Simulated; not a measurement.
Polymorphs of As, each relaxed with plane-wave PAW r²SCAN:

A: I4_132
a = b = c = 6.8988 Å, α = β = γ = 90.00°

```tsv
atom	site	symmetry	x	y	z
As	8a	.32	0.1250	0.1250	0.1250
```

B: bcc (W type) (Im-3m)
a = 3.353 Å, b = 3.353 Å, c = 3.353 Å, α = 90.00°, β = 90.00°, γ = 90.00°

```json
[
 {"atom": "As", "site": "2a", "symmetry": "m-3m", "x": "0.0000", "y": "0.0000", "z": "0.0000"}
]
```

### Question
Order them by energy per atom at 0 K (lowest first) at the level r²SCAN.

### Answer
B (+0 meV/atom), A (+117 meV/atom)

Constructed cells (a structure type filled with these elements, in neither database checked): B. Typed or built starts, not in the databases checked: A. Not the usual ambient phase: A; B. Unstable at this level: A. All cells were relaxed under the symmetry of their starts (and spin orders); stability against distortions was not tested throughout. Scalar-relativistic: spin–orbit coupling is off unless named, which matters more the heavier the elements.

Energies hold the estimated change up to a 700 eV cutoff; steps of a few meV lie near the error of the meshes.

Potentials: the earlier of the program's two PAW sets.
